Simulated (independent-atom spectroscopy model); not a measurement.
# X-ray reflectivity of SrTiO₃ / HfN / SiC

Model calculation of the specular X-ray reflectivity by Parratt recursion with Névot-Croce roughness and Henke factors; no beam divergence or background; θ is the grazing angle of incidence, not 2θ. Photon energy 8047.8 eV; layers from the top.

```
 layer  density (g/cm³)  thickness (nm)  roughness of its top (nm)
SrTiO₃             4.55            20.8                        0.7
   HfN            12.41            2.92                        0.5
   SiC             3.21       substrate                       0.96
```

| θ (°) | log₁₀ R |
| --- | --- |
| 0.09 | -0.01 |
| 0.13 | -0.02 |
| 0.17 | -0.03 |
| 0.21 | -0.04 |
| 0.25 | -0.06 |
| 0.29 | -0.14 |
| 0.33 | -0.91 |
| 0.37 | -0.72 |
| 0.41 | -0.74 |
| 0.45 | -1.48 |
| 0.49 | -1.44 |
| 0.53 | -1.15 |
| 0.57 | -1.34 |
| 0.61 | -1.91 |
| 0.65 | -1.96 |
| 0.69 | -1.68 |
| 0.73 | -1.76 |
| 0.77 | -2.16 |
| 0.81 | -2.59 |
| 0.85 | -2.33 |
| 0.89 | -2.23 |
| 0.93 | -2.43 |
| 0.97 | -2.94 |
| 1.01 | -3.19 |
| 1.05 | -2.89 |
| 1.09 | -2.85 |
| 1.13 | -3.12 |
| 1.17 | -3.74 |
| 1.21 | -3.98 |
| 1.25 | -3.58 |
| 1.29 | -3.52 |
| 1.33 | -3.76 |
| 1.37 | -4.35 |
| 1.41 | -5.04 |
| 1.45 | -4.36 |
| 1.49 | -4.13 |
| 1.53 | -4.19 |
| 1.57 | -4.53 |
| 1.61 | -5.21 |
| 1.65 | -4.97 |
| 1.69 | -4.56 |
| 1.73 | -4.49 |
| 1.77 | -4.68 |
| 1.81 | -5.13 |
| 1.85 | -5.24 |
| 1.89 | -4.91 |
| 1.93 | -4.81 |
| 1.97 | -4.94 |
| 2.01 | -5.28 |
| 2.05 | -5.49 |

The reflectivity stays below one half from 0.33° on. Away from its ends the grid shows 9 minima deeper than 0.02 in log₁₀ R, and log₁₀ R is -5.5 at 2.05°.
